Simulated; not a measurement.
## Contact hyperfine fields in BaLi2MnV2O8

Cell: a computed structure from the Materials Project (it need not be an observed phase), its atoms then relaxed with PBE in this cell.

Space group P-1 (No. 2); a = 5.3515, b = 5.3540, c = 7.3994 Å, α = 90.06°, β = 90.02°, γ = 119.96°.

| site | Wyckoff | site symmetry | x | y | z |
| --- | --- | --- | --- | --- | --- |
| Ba | 1b | -1 | 0.0000 | 0.0000 | 0.5000 |
| Li | 2i | 1 | 0.3332 | 0.6665 | 0.2381 |
| Mn | 1a | -1 | 0.0000 | 0.0000 | 0.0000 |
| V | 2i | 1 | 0.6666 | 0.3332 | 0.2524 |
| O7 | 2i | 1 | 0.6668 | 0.3333 | 0.4831 |
| O9 | 2i | 1 | 0.2970 | 0.3389 | 0.8162 |
| O10 | 2i | 1 | 0.0418 | 0.7034 | 0.8163 |
| O11 | 2i | 1 | 0.6615 | 0.9585 | 0.8163 |

One atom of each set is listed.

Level of theory: DFT, r2SCAN, plane waves and PAW, scalar-relativistic, collinear spin, 500 eV cutoff, Γ-centred 5×5×4 k-points, Fermi–Dirac smearing 0.02 eV. Start moments as typed (μB): 5 on each Mn, none on the rest.

B_c = (2μ₀/3)μB(ρ↑ − ρ↓), with the spin density averaged over the Thomson radius around the nucleus, 7.77 T per e/Å³, positive along the up direction of the run. The valence column is what the valence and semicore waves of the PAW files give as listed; the rest comes from solving these waves and the inner shells again in each spin's potential.

**Question.** What moments and contact fields does each site carry?

**Answer.** The cell's net moment is 5.00 μB; the site moments, counted in spheres around the atoms, add up to 4.42 μB, and the difference lies between the spheres. One atom of each set is listed.

```tsv
site	m (μB)	B_c (T)	valence column (T)	rest (T)
Ba	0.00	-0.4	-0.4	0.0
Li	0.00	0.0	0.0	0.0
Mn	4.18	-30.8	48.9	-79.7
V	0.09	0.8	2.6	-1.8
O7	0.00	0.1	0.0	0.0
O9	0.01	3.6	3.6	0.0
O10	0.01	3.6	3.6	0.0
O11	0.01	3.6	3.6	0.0
```

On Mn the field amounts to -7.4 T per μB of the site's moment: core polarisation sets it against the moment.

At this cell the r2SCAN pressure is -6 GPa, so with r2SCAN the cell would shrink if it were relaxed. The entry's cell may itself be off. The largest force is 0.4 eV/Å, so the atoms aren't at the calculated equilibrium and relaxing them would move these values. The program didn't check the stability of this electronic state in full, so a lower one may lie near. All moments on Mn are parallel here (one such atom a cell), as the cell imposes; many such compounds order antiparallel, where fields on atoms that lie between magnetic neighbours largely cancel. The magnetic order is the one that the run reached from its start moments, not necessarily the measured one. Semilocal functionals underestimate core polarisation, so for a given moment the contact field on a magnetic ion comes out too small, by up to a factor of two. Orbital and dipolar fields are left out; they are small for half-filled shells and for d³ or d⁸ ions in regular octahedra, but can rival the contact field on other open-shell ions. Fields under about 2 T can be off by more than a tenth.

Time and hardware: the run behind this (14 atoms in its input) took 94 s (wall time) on 4 threads of Arm Neoverse V1, with a peak memory of 1.9 GiB. Launch command: `dft run input.yaml --threads 4 --pin off --max-ram 8192MiB --backend cpu --events-out ev --progress --plain --runs-dir out`. The host was shared, and the program was a development build.
